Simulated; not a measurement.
Given:

ScSi (CsCl type, Pm-3m), a = 3.2822 Å, b = 3.2822 Å, c = 3.2822 Å, α = 90.00°, β = 90.00°, γ = 90.00°.

This is the PBEsol-relaxed structure.

All from the unnamed program at the PBEsol level (PAW), unless another level is named. Estimate the electronic character.

metallic (no gap).

What about the density of states at the Fermi level?

1.2 states/eV per atom (mean over ±0.08 eV).

Next, the formation energy from the elements (no fitted shifts)?

-0.48 eV/atom.

The cell is a constructed one: a structure type filled with these elements; neither database checked (COD, Materials Project) lists it. Whether it is the stable phase at ambient conditions was not checked. Symmetry was held in the PBEsol relaxation. At this level the phase is mechanically unstable. No spin polarisation was allowed. The references are the lowest solids computed at this level, not always the standard phases.

Potentials: the earlier of the program's two PAW sets. The files were generated under PBE; for other functionals the program regenerates the frozen cores, and for LDA and PBEsol the local potential too.
